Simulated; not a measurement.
Question: ZrN (rock salt, space group No. 225) is relaxed with the unnamed program at the r²SCAN level (PAW). What lattice parameters of the conventional cell result?

Answer: a = 4.586 Å.

Question: Is it a metal or does it have a gap at this level?

Answer: No gap at this level.

Space group Fm-3m (rock salt). Symmetry was held in the r²SCAN relaxation. The run is not spin-polarised. With an odd number of electrons in the cell and no spin polarisation, the count alone makes it a metal. Scalar-relativistic: spin–orbit coupling is off unless named, which matters more the heavier the elements.

Potentials: the earlier of the program's two PAW sets.
